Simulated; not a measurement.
CeCu$_{2}$SiGe:
```cif
data_Ce2Cu4Ge2Si2
_chemical_formula_sum 'Ce2 Si2 Cu4 Ge2'
_space_group_name_H-M_alt 'I4mm'
_space_group_IT_number 107
_space_group_name_Hall 'I 4 -2'
_cell_length_a 4.10400
_cell_length_b 4.10400
_cell_length_c 9.89235
_cell_angle_alpha 90.000
_cell_angle_beta 90.000
_cell_angle_gamma 90.000
loop_
_atom_site_label
_atom_site_type_symbol
_atom_site_symmetry_multiplicity
_atom_site_Wyckoff_symbol
_atom_site_fract_x
_atom_site_fract_y
_atom_site_fract_z
_atom_site_occupancy
Ce1 Ce 2 a 0.00000 0.00000 0.00154 1
Si1 Si 2 a 0.00000 0.00000 0.62546 1
Cu1 Cu 4 b 0.00000 0.50000 0.24580 1
Ge1 Ge 2 a 0.00000 0.00000 0.38140 1
```
(The calculation used a cell of 5 atoms; values per cell refer to that cell.)

Relaxed at zero pressure with the unnamed program at the r²SCAN level (PAW).

Task: The volume is lowered by 6 % and shape and atoms relax at that volume. What pressure results, and how do the axes share the change?

Result: 8.3 GPa; a -2.1 %, b -2.1 %, c -2.0 %; the energy rises by 24 meV/atom.

Task: Give the new structure.

Result: 
Space group I4mm (No. 107); a = 4.019 Å, b = 4.019 Å, c = 9.695 Å, α = 90.00°, β = 90.00°, γ = 90.00°

| atom | site | symmetry | x | y | z |
|---|---|---|---|---|---|
| Ce | 2a | 4mm | 0.0000 | 0.0000 | 0.0013 |
| Si | 2a | 4mm | 0.0000 | 0.0000 | 0.6250 |
| Cu | 4b | 2mm. | 0.0000 | 0.5000 | 0.2460 |
| Ge | 2a | 4mm | 0.0000 | 0.0000 | 0.3816 |

The phase is kept; no other phase was compared at this pressure.

The first step of the workflow began from a Materials Project structure, measured or hypothetical; the Crystallography Open Database copy checked does not list it. Its standing as an ambient phase is unchecked. Symmetry was held in the r²SCAN relaxation; whether a distortion lowers the energy is not shown. The run is not spin-polarised. The 4f shell is in the valence. No Hubbard U is applied. Spin–orbit coupling is left out wherever it is not named.

Potentials: the later of the program's two PAW sets.
